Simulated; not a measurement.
# BaTiO3: from a starting cell to a relaxed one

The start is a generated cell, BaTiO3 built in the LiNbO3 structure type. The cell and all atomic positions are relaxed at zero pressure with PBEsol (plane waves to 420 eV, PAW, scalar-relativistic). The first steps use a coarse 5×5×5 k-mesh.

Input geometry:
```
CELL_PARAMETERS angstrom
      2.93339     1.69359     5.16455
     -2.93339     1.69359     5.16455
      0.00000    -3.38718     5.16455
ATOMIC_POSITIONS crystal
  Ba 0.71250 0.71250 0.71250
  Ba 0.21250 0.21250 0.21250
  Ti 0.98720 0.98720 0.98720
  Ti 0.48720 0.48720 0.48720
  O  0.63737 0.85907 0.25357
  O  0.85907 0.25357 0.63737
  O  0.25357 0.63737 0.85907
  O  0.75357 0.35907 0.13737
  O  0.35907 0.13737 0.75357
  O  0.13737 0.75357 0.35907
```

How large is the pressure on the unrelaxed cell, and of which sign?

-12.2 GPa (negative: the cell is under tension).

Which atoms feel the largest initial force, and how large is it?

3.31 eV/Å, on O5, O6, O7, O8, O9, O10 (atoms numbered as listed).

Does the structure survive the relaxation? Give the final space group.

The space group goes from R3c (No. 161) to R3m (No. 160), with 5 atoms in the primitive cell.

How much energy is released per atom?

0.69 eV/atom.

How does the volume per atom move from start to end?

-17.5 %, from 15.39 to 12.70 Å³/atom.

How do the shortest distances between atoms change?

The closest pairs of elements (up to four, under 3.6 Å), start → end: O–Ti 2.13 → 1.88 Å; Ba–O 2.36 → 2.76 Å; O–O 3.11 → 2.78 Å; Ba–Ti 3.49 → 3.39 Å.

Is the relaxed structure metallic? Give its gap.

2.32 eV, indirect (valence top at T, conduction bottom at Γ) (no spin-orbit coupling).

Give the final cell and atomic positions.


Space group R3m, hexagonal axes (No. 160); a = 5.6353 Å, b = 5.6353 Å, c = 6.9260 Å, α = 90.00°, β = 90.00°, γ = 120.00°

| atom | site | symmetry | x | y | z |
|---|---|---|---|---|---|
| Ba | 3a | 3m | 0.0000 | 0.0000 | 0.4736 |
| Ti | 3a | 3m | 0.0000 | 0.0000 | 0.9626 |
| O | 9b | .m | 0.3375 | 0.1688 | 0.1544 |
(The calculation used a cell of 5 atoms; values per cell refer to that cell.)

Final values are on a 8×8×8 k-mesh of the relaxed cell. No spin polarisation in the result.

The run could not lose the symmetry of its start.

The first start was generated by placing the elements on the sites of a structure type. A measured structure of BaTiO3 has the same space group, R3m (No. 160); the sites were not compared with it. Another known form has space group No. 99.
